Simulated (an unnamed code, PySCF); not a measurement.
A molecule has these computed properties:

```
Property                                                                                                                                                                                                Value
-------------------------------------------------------------------------------------------------------------------------------------------------------------------------------------------------  ----------
orbital gap (PBE/def2-TZVPD, PySCF; gas phase, geometry PBE0-D3(BJ)/def2-TZVPD)                                                                                                                       4.56 eV
vertical electron affinity (to the doublet; negative means unbound) (CCSD(T)/CBS(def2-TZVPPD,def2-QZVPPD), the unnamed code; geometry B3LYP-D3(BJ)/def2-TZVP (unnamed code). Frozen core, no spin-orbit coupling)     7.20 eV
orbital gap (B3LYP/def2-TZVPD, PySCF; gas phase, geometry PBE0-D3(BJ)/def2-TZVPD)                                                                                                                     6.15 eV
highest occupied level (r2SCAN/def2-TZVPD, PySCF; gas phase, geometry PBE0-D3(BJ)/def2-TZVPD)                                                                                                       -15.19 eV
orbital gap (r2SCAN/def2-TZVPD, PySCF; gas phase, geometry PBE0-D3(BJ)/def2-TZVPD)                                                                                                                    5.19 eV
mean static polarisability (B3LYP/def2-TZVPD, PySCF; gas phase, geometry PBE0-D3(BJ)/def2-TZVPD)                                                                                                   30.0 bohr³
highest occupied level (PBE/def2-TZVPD, PySCF; gas phase, geometry PBE0-D3(BJ)/def2-TZVPD)                                                                                                          -14.87 eV
highest occupied level (B3LYP/def2-TZVPD, PySCF; gas phase, geometry PBE0-D3(BJ)/def2-TZVPD)                                                                                                        -15.92 eV
mean static polarisability (PBE/def2-TZVPD, PySCF; gas phase, geometry PBE0-D3(BJ)/def2-TZVPD)                                                                                                     30.4 bohr³
```

Q: Which substance is it?
(A) BrSn+ (SMILES [Br][Sn+])
(B) H3Sn+ (SMILES [SnH3+])
(C) H4Sn (SMILES [SnH4])
(D) ISn+ (SMILES [Sn+][I])

A: B, H3Sn+ (SMILES [SnH3+]). The others differ: BrSn+ (SMILES [Br][Sn+]) has mean static polarisability 50.2 bohr³ (PBE/def2-TZVPD, PySCF; gas phase, geometry B3LYP-D3(BJ)/def2-TZVP) and orbital gap 3.62 eV (PBE/def2-TZVPD, PySCF; gas phase, geometry B3LYP-D3(BJ)/def2-TZVP); H4Sn (SMILES [SnH4]) has highest occupied level -7.94 eV (PBE/def2-TZVPD, PySCF) and orbital gap 7.12 eV (PBE/def2-TZVPD, PySCF); ISn+ (SMILES [Sn+][I]) has mean static polarisability 64.6 bohr³ (PBE/def2-TZVPD, PySCF; gas phase, geometry B3LYP-D3(BJ)/def2-TZVP) and orbital gap 3.37 eV (r2SCAN/def2-TZVPD, PySCF; gas phase, geometry B3LYP-D3(BJ)/def2-TZVP).

The unnamed code is a program for electronic structure.
